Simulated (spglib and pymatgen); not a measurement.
# Ti4AlN3 structure problem

Here is the system:

```
CELL_PARAMETERS angstrom
      2.98465     0.00000     0.00000
     -1.49233     2.58478     0.00000
      0.00000     0.00000    23.41642
ATOMIC_POSITIONS crystal
  Ti 0.33333 0.66667 0.44604
  Ti 0.66667 0.33333 0.55396
  Ti 0.66667 0.33333 0.94604
  Ti 0.33333 0.66667 0.05396
  Ti 0.00000 0.00000 0.65475
  Ti 0.00000 0.00000 0.34525
  Ti 0.00000 0.00000 0.15475
  Ti 0.00000 0.00000 0.84525
  Al 0.66667 0.33333 0.75000
  Al 0.33333 0.66667 0.25000
  N  0.66667 0.33333 0.10548
  N  0.33333 0.66667 0.89452
  N  0.33333 0.66667 0.60548
  N  0.66667 0.33333 0.39452
  N  0.00000 0.00000 0.50000
  N  0.00000 0.00000 0.00000
```

Task: Find the space group, the conventional cell and the occupied Wyckoff positions.

Result: Hexagonal, point group 6/mmm, Pearson symbol hP16; the primitive cell holds 16 atoms. Sites, in one of the equivalent choices of origin:

Space group P6₃/mmc (No. 194); a = 2.985 Å, b = 2.985 Å, c = 23.416 Å, α = 90.00°, β = 90.00°, γ = 120.00°

| atom | site | symmetry | x | y | z |
|---|---|---|---|---|---|
| Ti | 4f | 3m. | 0.3333 | 0.6667 | 0.0540 |
| Ti | 4e | 3m. | 0.0000 | 0.0000 | 0.1547 |
| Al | 2c | -6m2 | 0.3333 | 0.6667 | 0.2500 |
| N | 4f | 3m. | 0.6667 | 0.3333 | 0.1055 |
| N | 2a | -3m. | 0.0000 | 0.0000 | 0.0000 |

The structure is the DFT-relaxed one (GGA, GGA+U or r2SCAN) of Materials Project entry mp-568934. (spglib and pymatgen; tolerance 0.01 Å.)
